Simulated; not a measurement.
# Relaxation: YbPb

The input file (plane waves):

```yaml
crystal:
  lattice:
    - [10.31147436, 0.0, 0.0]
    - [0.0, 5.15573718, 0.0]
    - [0.0, 0.0, 4.50480635]
  atoms:
    - { symbol: Pb, position: [0.0, 0.0, 0.0] }
    - { symbol: Pb, position: [0.5, 0.0, 0.0] }
    - { symbol: Pb, position: [0.25, 0.5, 0.0] }
    - { symbol: Pb, position: [0.75, 0.5, 0.0] }
    - { symbol: Yb, position: [0.0, 0.5, 0.5] }
    - { symbol: Yb, position: [0.5, 0.5, 0.5] }
    - { symbol: Yb, position: [0.25, 0.0, 0.5] }
    - { symbol: Yb, position: [0.75, 0.0, 0.5] }
kpoints:
  mp_grid: { grid: [3, 5, 5], shift: [0, 0, 0] }
magnetization:
  spin_polarized: true
scf:
  occupations: { method: fermi_dirac }
  lower_state_search: "off"
hamiltonian:
  pseudopotentials: { kind: paw }
  xc: pbe
basis:
  ecutwfc: 420
  fft_grid_basis: typed
relax:
  max_steps: 80
  cell: { p_target: 0.0 }
  f_tol: 0.03
output:
  forces: true
  stress: true
  eigenvalues: true
  bader: true
  populations: true
  elf: true
  write_potential: true
  volumetric_format: npy
  dos:
    e_range: [-12, 8]
    de: 0.05
    projected: { site_lists: { Pb: [Pb], Yb: [Yb] } }
checkpoint:
  read: saved_state
```

Run with:

```bash
dft run input.yaml --threads 2 --pin off --max-ram 4096MiB --backend cpu --events-out ev --progress --plain --runs-dir out
```

Origin of the cell: a database entry, scaled a little.

The smearing width isn't typed, so it takes its default of 0.1 eV.

The saved state is a converged single point of the same cell.

Steps («new basis» is an SCF on plane waves selected anew at the same cell):

```csv
step,ΔF (meV/atom),max force component (eV/Å),P (GPa),volume (Å³),SCF iterations,step was
1,0.0,0.000,-0.60,239.49,10,accepted
2,-1.5,0.000,-0.02,235.63,8,accepted
3,-2.2,0.000,0.16,234.41,9,accepted
4,-2.4,0.000,0.02,235.12,9,accepted
5,-2.4,0.000,0.00,235.27,8,accepted
6,-2.3,0.000,0.00,235.27,8,new basis
```

Step 1, with forces in eV/Å:

```xyz
8
Lattice="10.311 0.000 0.000 0.000 5.156 0.000 0.000 0.000 4.505" Properties=species:S:1:pos:R:3:forces:R:3 pbc="T T T" step=1
Pb    0.000    0.000    0.000    0.000    0.000    0.000
Pb    5.156    0.000    0.000    0.000    0.000    0.000
Pb    2.578    2.578    0.000    0.000    0.000    0.000
Pb    7.734    2.578    0.000    0.000    0.000    0.000
Yb    0.000    2.578    2.252    0.000    0.000    0.000
Yb    5.156    2.578    2.252    0.000    0.000    0.000
Yb    2.578    0.000    2.252    0.000    0.000    0.000
Yb    7.734    0.000    2.252    0.000    0.000    0.000
```

Step 3, with forces in eV/Å:

```xyz
8
Lattice="10.179 0.000 0.000 0.000 5.068 0.000 0.000 0.000 4.544" Properties=species:S:1:pos:R:3:forces:R:3 pbc="T T T" step=3
Pb    0.000    0.000    0.000    0.000    0.000    0.000
Pb    5.090    0.000    0.000    0.000    0.000    0.000
Pb    2.545    2.534    0.000    0.000    0.000    0.000
Pb    7.634    2.534    0.000    0.000    0.000    0.000
Yb    0.000    2.534    2.272    0.000    0.000    0.000
Yb    5.090    2.534    2.272    0.000    0.000    0.000
Yb    2.545    0.000    2.272    0.000    0.000    0.000
Yb    7.634    0.000    2.272    0.000    0.000    0.000
```

Step 6, with forces in eV/Å:

```xyz
8
Lattice="10.158 0.000 0.000 0.000 5.053 0.000 0.000 0.000 4.584" Properties=species:S:1:pos:R:3:forces:R:3 pbc="T T T" step=6
Pb    0.000    0.000    0.000    0.000    0.000    0.000
Pb    5.079    0.000    0.000    0.000    0.000    0.000
Pb    2.540    2.526    0.000    0.000    0.000    0.000
Pb    7.619    2.526    0.000    0.000    0.000    0.000
Yb    0.000    2.526    2.292    0.000    0.000    0.000
Yb    5.079    2.526    2.292    0.000    0.000    0.000
Yb    2.540    0.000    2.292    0.000    0.000    0.000
Yb    7.619    0.000    2.292    0.000    0.000    0.000
```

| Quantity | Value |
| --- | --- |
| Free energy lowered by | 2.3 meV/atom |
| Volume change | -1.76 % |
| Final pressure | 0.00 GPa |
| Relaxation steps listed | 6 |
| Formation energy (elements under the same functional, gases as molecules, uncorrected) | -0.462 eV/atom |
| Gap on the mesh | none (metal) |


The run took 2.5 min on 2 threads of Arm Neoverse V2 (shared host), peak memory 0.94 GiB, from a saved density.
